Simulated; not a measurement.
FeTi4S8:
```xyz
13
Lattice="6.6472 0.0000 0.0000 -3.3236 5.7567 0.0000 0.0000 0.0000 5.4859" Properties=species:S:1:pos:R:3 pbc="T T T"
S      1.6513     0.9534     4.0019
S      0.0000     3.8378     4.0699
S      4.9959     0.9534     4.0019
S      3.3236     3.8499     4.0019
Ti     0.0000     0.0000     0.0000
Ti    -1.6618     2.8783     0.0000
Ti     3.3236     0.0000     0.0000
Ti     1.6618     2.8783     0.0000
S      0.0000     1.9067     1.4840
S     -1.6723     4.8033     1.4840
S      3.3236     1.9189     1.4160
S      1.6723     4.8033     1.4840
Fe     0.0000     0.0000     2.7429
```

Relaxed with PBE+D3(BJ). Special points in fractions of this cell's reciprocal vectors: Γ (0.000, 0.000, 0.000); M (0.500, 0.000, 0.000); K (0.333, 0.333, 0.000); A (0.000, 0.000, 0.500); L (0.500, 0.000, 0.500); H (0.333, 0.333, 0.500).

Question: List the band energies nearest the Fermi level at these points for PBE+D3(BJ) in a plane-wave PAW code.

Answer: In eV from the Fermi level; about four levels below and three above (degenerate sets whole), none deeper than 8.9 eV; points with the same levels are listed once.

```json
[
 {"k": "Γ", "below": "-0.45 -0.45 -0.39 -0.29 -0.29", "above": "0.29 0.45 0.45"},
 {"k": "M", "below": "-1.64 -1.51 -0.48 -0.20", "above": "0.17 0.22 0.41"},
 {"k": "K", "below": "-1.49 -1.44 -0.36 -0.36", "above": "0.54 0.54 0.58 0.58"},
 {"k": "A", "below": "-0.51 -0.51 -0.34 -0.14 -0.14", "above": "0.44 0.44 1.25"},
 {"k": "L", "below": "-0.87 -0.80 -0.44 -0.16", "above": "0.10 0.42 0.82"},
 {"k": "H", "below": "-0.84 -0.84 -0.13 -0.12 -0.12", "above": "0.70 0.89 0.89"}
]
```

Space group P-3m1. A made-up cell: 1T-TiS2 with Fe put between the layers, one Fe for four TiS2 units; neither database checked (COD, Materials Project) lists it. COD files the formula under space group No. 12. Whether it is the stable phase at ambient conditions was not checked. Symmetry was held in the PBE+D3(BJ) relaxation; whether a distortion lowers the energy is not shown. The workflow began spin-polarised and lost its moments, so these are the levels of a non-magnetic state. Real Fe-intercalated TiS2 carries moments on Fe, and a magnetic state with other levels may lie lower.

Potentials: the later of the program's two PAW sets.
